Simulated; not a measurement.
CdTe:
Space group P6₃mc (No. 186); a = b = 4.5835 Å, c = 7.5153 Å, α = β = 90.00°, γ = 120.00°

| atom | site | symmetry | x | y | z |
|---|---|---|---|---|---|
| Cd | 2b | 3m. | 0.3333 | 0.6667 | 0.0003 |
| Te | 2b | 3m. | 0.3333 | 0.6667 | 0.3747 |

Relaxed with PBEsol.

Task: Decompose the optical modes at the zone centre into irreducible representations, and say which are infrared and Raman allowed.

Result: Point group 6mm: Γ_opt = A1 + 2B1 + E1 + 2E2. Infrared: A1, E1. Raman: A1, E1, E2.

Task: Assign frequencies (DFPT, DFT-PBEsol with PAW potentials; without the LO–TO term).

Result: E2 27, B1 106, A1 140, E2 142, E1 143, B1 144 cm⁻¹.

Subscripts of B labels follow the axes of the standard setting.

Space group P6_3mc (wurtzite). The first step of the workflow began from a Materials Project structure, measured or hypothetical; the Crystallography Open Database copy checked does not list it. It is not the phase usual at ambient conditions (space group No. 216). The cell was relaxed with PBEsol under the symmetry of its start; of distortions, only those at the zone centre were tested. Scalar-relativistic: spin–orbit coupling is off unless named, which matters more the heavier the elements.

Potentials: the earlier of the program's two PAW sets. The files were generated under PBE; for other functionals the program regenerates the frozen cores, and for LDA and PBEsol the local potential too.
